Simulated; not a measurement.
Polymorphs of CdTe, each relaxed with PBEsol (plane waves, PAW):

A: rock salt (Fm-3m), a = b = c = 5.998 Å, α = β = γ = 90.00°

B: P6_222, a = 4.5233 Å, b = 4.5233 Å, c = 10.2637 Å, α = 90.00°, β = 90.00°, γ = 120.00°

C: CsCl type (Pm-3m), a = 3.703 Å, b = 3.703 Å, c = 3.703 Å, α = 90.00°, β = 90.00°, γ = 90.00°

D: zinc blende (F-43m), a = b = c = 6.4898 Å, α = β = γ = 90.00°

Question: Put the candidates in order of energy per atom at 0 K, lowest first, for PBEsol.

Answer: D (+0 meV/atom), B (+81 meV/atom), A (+119 meV/atom), C (+467 meV/atom)

Question: Give each one's gap.

Answer: A no gap; B 0.09 eV; C no gap; D 0.65 eV.

Typed or built starts, not in the databases checked: B; C. Not the usual ambient phase: A; B; C. Unstable at this level: C. All cells were relaxed under the symmetry of their starts (and spin orders); stability against distortions was not tested throughout. Scalar-relativistic: spin–orbit coupling is off unless named, which matters more the heavier the elements.

Energies hold the estimated change up to a 700 eV cutoff; steps of a few meV lie near the error of the meshes.

Potentials: the earlier of the program's two PAW sets. The files were generated under PBE; for other functionals the program regenerates the frozen cores, and for LDA and PBEsol the local potential too.
